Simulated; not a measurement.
Polymorphs of SnSe, each relaxed with DFT-LDA with PAW potentials:

A: Cmcm
a = 3.867 Å, b = 10.645 Å, c = 5.946 Å, α = 90.00°, β = 90.00°, γ = 90.00°

| atom | site | symmetry | x | y | z |
|---|---|---|---|---|---|
| Sn | 4c | m2m | 0.0000 | 0.1575 | 0.2500 |
| Se | 4c | m2m | 0.0000 | 0.1637 | 0.7500 |

B: Pnma
a = 11.3345 Å, b = 4.1183 Å, c = 4.3117 Å, α = β = γ = 90.00°

| atom | site | symmetry | x | y | z |
|---|---|---|---|---|---|
| Se | 4c | .m. | 0.3577 | 0.2500 | 0.0243 |
| Sn | 4c | .m. | 0.1177 | 0.2500 | 0.0940 |

### Question
Rank these by energy per atom at 0 K (lowest first), as LDA gives it.

### Answer
B (+0 meV/atom), A (+147 meV/atom)

### Question
Give each one's gap.

### Answer
A no gap; B 0.33 eV.

Not the usual ambient phase: A. Weakly bound layers, chains or molecules computed without a dispersion correction, so cells and soft constants are ill determined: A; B. All cells were relaxed under the symmetry of their starts (and spin orders); stability against distortions was not tested throughout. Spin–orbit coupling is left out wherever it is not named.

Energies hold the estimated change up to a 700 eV cutoff; steps of a few meV lie near the error of the meshes.

Potentials: the later of the program's two PAW sets.
